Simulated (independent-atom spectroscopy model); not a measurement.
Calculated thin-foil intensities (RBEB ionisation, xraylib yields and rates) for an ideal detector. Only a fixed set of main lines is modelled (Kα, Kβ; from Sc Lℓ, Lη, Lα, Lβ1-4,6,15, Lγ1-3; from Gd Mα and Mβ, which are rough), and Siegbahn partners within 80 eV are merged at their weighted mean. Lines under 0.5 % are left out. Conditions: 200 keV beam, spectrum up to 20 keV.

Q: Which composition gives this spectrum?

```tsv
energy (keV)	relative intensity
0.446	1.3
0.511	5.2
0.518	1.8
1.902	2.2
1.996	0.65
2.166	58.4
2.257	21.0
2.307	100.0
2.329	4.8
2.367	1.4
2.462	0.52
2.464	6.2
2.664	0.71
4.950	13.9
5.427	1.8
16.521	9.4
16.615	18.0
18.617	4.6
18.952	0.67
```

In this model the signal per atom, relative to the largest, is 0.954 for the peak at 4.950, 1.00 for the peak at 2.166, 0.856 for the peak at 2.307.

A. Nb₂VS₁₆
B. Nb₃VS₆
C. Nb₄VS₈
D. Nb₅V₃S₂₀

A: C. Assignments: 0.446 V Lℓ, 0.511 V Lα1,2, 0.518 V Lβ1, 1.902 Nb Lℓ, 1.996 Nb Lη, 2.166 Nb Lα1,2, 2.257 Nb Lβ1, 2.307 S Kα1,2, 2.329 Nb Lβ3,4, 2.367 Nb Lβ2,15, 2.462 Nb Lγ1, 2.464 S Kβ1,3, 2.664 Nb Lγ2,3, 4.950 V Kα1,2, 5.427 V Kβ1,3, 16.521 Nb Kα2, 16.615 Nb Kα1, 18.617 Nb Kβ1,3, 18.952 Nb Kβ2. Intensity over signal per atom gives V 13.9/0.954 ≈ 15, Nb 58.4/1.00 ≈ 58, S 100.0/0.856 ≈ 120, in the ratio 1 : 4 : 8.
